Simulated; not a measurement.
Polymorphs of TiAl3, each relaxed with the unnamed program at the LDA level (PAW):

A: Pmm2
a = 2.754 Å, b = 4.634 Å, c = 4.848 Å, α = β = γ = 90.00°

```tsv
atom	site	symmetry	x	y	z
Ti	1b	mm2	0.0000	0.5000	0.1629
Al	1d	mm2	0.5000	0.5000	0.6638
Al	1c	mm2	0.5000	0.0000	0.3328
Al	1a	mm2	0.0000	0.0000	0.8405
```

B: Cu3Au type (Pm-3m)
a = 3.9112 Å, b = 3.9112 Å, c = 3.9112 Å, α = 90.00°, β = 90.00°, γ = 90.00°

```tsv
atom	site	symmetry	x	y	z
Ti	1a	m-3m	0.0000	0.0000	0.0000
Al	3c	4/mm.m	0.0000	0.5000	0.5000
```

### Question
Put the candidates in order of energy per atom at 0 K, lowest first, for LDA.

### Answer
B (+0 meV/atom), A (+141 meV/atom)

Standing as an ambient phase not checked: A; B. Perhaps ordered models of mixed-site phases: A. All cells were relaxed under the symmetry of their starts (and spin orders); stability against distortions was not tested throughout. Rows with no word on spin ran without spin polarisation.

Energies hold the estimated change up to a 700 eV cutoff; steps of a few meV lie near the error of the meshes.

Potentials: the later of the program's two PAW sets.
